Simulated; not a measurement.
Input file for the program:

Input:
```yaml
crystal:
  lattice:
    - [1.444857343, 0.8341887759, 5.1218764958]
    - [-1.444857343, 0.8341887759, 5.1218764958]
    - [0.0, -1.6683775519, 5.1218764958]
  atoms:
    - { symbol: Na, position: [0.0, 0.0, 0.0] }
    - { symbol: Co, position: [0.5, 0.5, 0.5] }
    - { symbol: O, position: [0.2291531665, 0.2291531665, 0.2291531665] }
    - { symbol: O, position: [0.7708468335, 0.7708468335, 0.7708468335] }
kpoints:
  mp_grid: { grid: [11, 11, 11] }
basis: { xc_grid: 2 }
hamiltonian:
  xc: pbesol
  pseudopotentials: { kind: paw }
scf:
  occupations: { method: gaussian, width: 0.01 }
relax:
  f_tol: 0.002
  max_steps: 60
  cell: { stress_tol: 0.03 }
output: { eigenvalues: true }
```

Output (shortened):

```
basis.fft_grid_basis auto: the FFT boxes are laid along the combinations [[1, 0, -1], [0, 1, -1], [0, 0, 1]] of the cell's own vectors, 2.890, 2.890 and 5.387 …
Pseudopotential: Na, paw, valence charge 9
Pseudopotential: Co, paw, valence charge 17
Pseudopotential: O, paw, valence charge 6
Functional definition: PBEsol
Crystal: 4 atoms, lattice volume = 37.040 Å³
Basis set: ecut = 420 eV, 707 PW (Γ), FFT grids on a1−a3, a2−a3, a3, exchange–correlation on 40×40×80 points (8 copies of the dense FFT grid, shifted against one another)
Bands: 23, of which v1, the nominal top of the filled ones, is band 19 counted from 1 (18 counted from 0)
Symmetry: 12 space group operations
Space group: R-3m (ITA 166), of the structure as read, at distance tolerance 3.3e-5 Å
k-points: 146 of 1331
SCF iter   1: F=—  HF=-7690.923595 eV  |F-HF|=—  |Δ(HF+E_count)|=         —  Δρ=1.82e-2  dr2=9.16e-2  ethr=1.77e-3  ⟨swp⟩=5.2  Hψ=12990  notcnv=0
preconditioner: auto → none
SCF iter   2: F=—  HF=-7690.924001 eV  |F-HF|=—  |Δ(HF+E_count)|=   4.06e-4  Δρ=2.59e-2  dr2=1.85e-1  ethr=2.41e-4  ⟨swp⟩=2.0  Hψ=6692  notcnv=0
SCF iter   3: F=—  HF=-7690.901021 eV  |F-HF|=—  |Δ(HF+E_count)|=   2.30e-2  Δρ=6.41e-3  dr2=1.21e-2  ethr=2.41e-4  ⟨swp⟩=2.1  Hψ=5379  notcnv=0
SCF iter   4: F=—  HF=-7690.899421 eV  |F-HF|=—  |Δ(HF+E_count)|=   1.60e-3  Δρ=1.33e-3  dr2=1.93e-4  ethr=3.20e-5  ⟨swp⟩=2.0  Hψ=5106  notcnv=0
SCF iter   5: F=—  HF=-7690.899434 eV  |F-HF|=—  |Δ(HF+E_count)|=   1.36e-5  Δρ=4.00e-4  dr2=1.58e-5  ethr=5.08e-7  ⟨swp⟩=2.1  Hψ=5861  notcnv=0
SCF iter   6: F=—  HF=-7690.899418 eV  |F-HF|=—  |Δ(HF+E_count)|=   1.66e-5  Δρ=3.58e-5  dr2=2.47e-7  ethr=4.16e-8  ⟨swp⟩=2.6  Hψ=5515  notcnv=0
SCF iter   7: F=-7690.899418 eV  HF=-7690.899418 eV  |F-HF|=1.02e-9  |Δ(HF+E_count)|=   8.47e-8  Δρ=6.69e-6  dr2=8.25e-9  ethr=2.63e-10  ⟨swp⟩=4.7  Hψ=12419  notcnv=0
SCF 1 converged in 7 iterations: F = -7690.899418 eV  dr2 = 8.25e-9
relax step   1: F+E_penalty+E_count = -7690.89941773 eV  Δ(F+E_penalty+E_count) = +0.000e0 eV  max|allowed force component| = 4.252e-5 eV/Å  Δτ_max = 0.0000 Å  P = +0.014 GPa  Ω = 37.040 Å³  (7 SCF iters, dr2 threshold 1.00e-7 eV, accepted)
Crystal: 4 atoms, lattice volume = 37.040 Å³
iter 1 solved again at ethr=5.31e-8 eV; its pass at ethr=3.10e-3 eV (dr2=2.02e-5 eV) is discarded
SCF iter   1: F=—  HF=-7690.899426 eV  |F-HF|=—  |Δ(HF+E_count)|=         —  Δρ=6.18e-6  dr2=6.70e-9  ethr=5.31e-8  ⟨swp⟩=3.0  Hψ=22878  notcnv=0
preconditioner: auto → none
SCF iter   2: F=—  HF=-7690.899418 eV  |F-HF|=—  |Δ(HF+E_count)|=   8.35e-6  Δρ=8.22e-6  dr2=1.63e-8  ethr=1.76e-11  ⟨swp⟩=3.0  Hψ=6890  notcnv=0
SCF iter   3: F=—  HF=-7690.899418 eV  |F-HF|=—  |Δ(HF+E_count)|=  3.89e-10  Δρ=5.90e-6  dr2=9.56e-9  ethr=1.76e-11  ⟨swp⟩=2.0  Hψ=6107  notcnv=0
SCF iter   4: F=—  HF=-7690.899418 eV  |F-HF|=—  |Δ(HF+E_count)|=  9.46e-11  Δρ=2.43e-6  dr2=1.42e-9  ethr=1.76e-11  ⟨swp⟩=1.0  Hψ=3358  notcnv=0
SCF iter   5: F=—  HF=-7690.899418 eV  |F-HF|=—  |Δ(HF+E_count)|=  1.33e-10  Δρ=4.93e-7  dr2=4.77e-11  ethr=3.75e-12  ⟨swp⟩=2.0  Hψ=3655  notcnv=0
SCF iter   6: F=-7690.899418 eV  HF=-7690.899418 eV  |F-HF|=9.09e-13  |Δ(HF+E_count)|=  1.46e-11  Δρ=1.14e-7  dr2=2.67e-12  ethr=1.00e-12  ⟨swp⟩=5.6  Hψ=13853  notcnv=0
SCF 2 converged in 6 iterations: F = -7690.899418 eV  dr2 = 2.67e-12
relax step   2: F+E_penalty+E_count = -7690.89941774 eV  Δ(F+E_penalty+E_count) = -4.249e-9 eV  max|allowed force component| = 5.352e-5 eV/Å  Δτ_max = 0.0000 Å  P = +0.014 GPa  Ω = 37.040 Å³  stress off target by 2.23e-2 GPa  SCF on the basis re-selected at …
basis re-selected at this cell: Δ(F+E_penalty+E_count) = -4.249e-9 eV, ΔP = +0.000 GPa vs the last step
the relaxation is at rest under the 12 symmetry operations that the run kept from its start: a minimum is not shown …
SCF converged after 6 iterations
Free energy (F): -7690.899418 eV
Harris-Foulkes:  -7690.899418 eV  (|F-HF|=9.09e-13)
Internal energy: -7690.899418 eV  (E = F + TS)
E sigma→0 (E₀):  -7690.899418 eV
Fermi energy:    11.557885 eV
--- Per-component energies (eV) ---
  E_band       = -494.512424
  E_kinetic    = 923.170305
  E_local      = -5409.542139  (includes V_loc(G=0)·N_el)
  E_nonlocal   = 668.855132
  E_hartree    = 2177.621525
  E_xc         = -342.245693
  E_vxc        = -441.796002  (∫ρ·V_xc dr)
  E_paw        = -2037.316497  (= ΣΔE_a)
  E_vpaw       = -590.447652  (= ΣTr[D̂ρ^β])
  E_aug_tail   = 0.004756  (compensation charges beyond the density's cutoff)
  E_ewald      = -3671.760496
  E_core_change = 0.313689  (= ΣΔE_core)
  E_smearing   =  0.000000  (= −TS)
  E_closure    =  0.000000  (closes the sum)
  Σ components = -7690.899418   (vs F -7690.899418, Δ=0.00e0)
  [band-id]    e_kinetic+e_local+e_nonlocal+2·e_hartree+e_vxc+e_vpaw+e_augmentation_tail = -494.512550   (vs E_band -494.512424, Δ=-1.26e-4)
--- Forces (eV/Å), atoms counted from 1 ---
  atom   1  Na     0.00000000     0.00000000     0.00000000
  atom   2  Co     0.00000000     0.00000000     0.00000000
  atom   3  O      0.00000000     0.00000000    -0.00005352
  atom   4  O      0.00000000     0.00000000     0.00005352
  max |Σ_I F_I| component: 2.31e-18 eV/Å
--- Stress (GPa, compression-positive) ---
        0.022289       0.000000       0.000000
        0.000000       0.022289       0.000000
        0.000000       0.000000      -0.002308
  P = ⅓ Tr σ = 0.0141 GPa (0.141 kbar)
--- Band table (eV; the first three rows and the last of 146) ---
  k-point 0: bands = ["-83.7102", "-47.1668", "-47.1668", "-47.0119", "-39.9318", "-12.1261", "-11.9064", "-11.9064", "-9.0295", "-6.9430", "4.1989", "5.5415", "5.5415", "8.5552", "8.7796", "8.7796", "9.8807", "9.8807", "10.9445", "13.1332", "13.1332", "14.7888", "18.9393"]
  k-point 1: bands = ["-83.7098", "-47.1716", "-47.1680", "-47.0112", "-39.9287", "-12.1140", "-11.9398", "-11.9121", "-8.9232", "-6.9555", "4.3330", "5.4164", "5.5934", "8.1622", "8.4927", "8.6515", "10.0519", "10.1245", "10.9727", "12.8908", "13.0759", "15.1572", "19.2901"]
  k-point 2: bands = ["-83.7087", "-47.1844", "-47.1710", "-47.0092", "-39.9205", "-12.0813", "-12.0252", "-11.9272", "-8.6325", "-6.9880", "4.6852", "5.1688", "5.7330", "7.0147", "8.0062", "8.7520", "10.1896", "10.4621", "11.0103", "12.4065", "12.9640", "16.0618", "19.9857"]
  k-point 145: bands = ["-83.7099", "-47.1716", "-47.1680", "-47.0112", "-39.9287", "-12.1611", "-11.9382", "-11.9121", "-8.6582", "-7.2282", "5.0589", "5.3002", "5.6144", "7.5819", "8.1580", "8.4473", "10.0258", "10.1185", "11.1026", "12.8711", "13.1153", "16.6945", "18.3780"]
--- Relaxed structure (1 steps of the walk, 1 accepted, 1 SCFs on fresh bases) ---
  F+E_penalty+E_count = -7690.89941774 eV   max|allowed force component| = 5.352e-5 eV/Å   (the final SCF, on the basis selected at the relaxed cell)
  cell:  # Å, volume = 37.0399 Å³
    - [1.4448573430101113, 0.8341887759108291, 5.121876495802714]
    - [-1.4448573430101113, 0.8341887759108291, 5.121876495802714]
    - [0.0, -1.6683775518716575, 5.12187649579457]
  atoms:
    - { symbol: Na, position: [0.0, 0.0, 0.0] }
    - { symbol: Co, position: [0.5000000000000001, 0.5000000000000001, 0.5] }
    - { symbol: O, position: [0.22915316650000003, 0.22915316650000003, 0.2291531665] }
    - { symbol: O, position: [0.7708468335000002, 0.7708468335000002, 0.7708468335] }
```

Cost: around 11 core-seconds (rough) on shared cores.

The workflow started from a Materials Project entry (that database holds measured and hypothetical structures alike); the Crystallography Open Database copy checked does not list it. Its standing as an ambient phase is unchecked. Symmetry was held in the PBEsol relaxation; whether a distortion lowers the energy is not shown. The run is not spin-polarised. No Hubbard U is applied.

Potentials: the later of the program's two PAW sets.

The program is a plane-wave DFT code.
